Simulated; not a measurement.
Values for one crystal, relaxed and computed with plane-wave PAW PBE; other levels are named.

```yaml
volume_per_atom: 17.08 Å³
band_gap: 6.26 eV (smallest direct gap 6.26 eV)
electron_effective_mass: 0.47 mₑ (isotropic)
conduction_band_minimum: at Γ
Bulk modulus (Birch–Murnaghan fit): 31.8 GPa
Formation energy from the elements (no fitted shifts): -1823 meV/atom
hole_effective_mass: 0.62, 2.1, 17 mₑ (principal values)
```

**Question.** Pick the material that matches.
A. PbS, rock salt
B. LiCl, rock salt
C. YN, rock salt
D. CuCl, zinc blende

**Answer.** B, LiCl, rock salt

Space group Fm-3m (rock salt). The cell was relaxed with PBE under the symmetry of its start. The references are the lowest solids computed at this level, not always the standard phases (solids in place of the gases).

Potentials: the later of the program's two PAW sets.
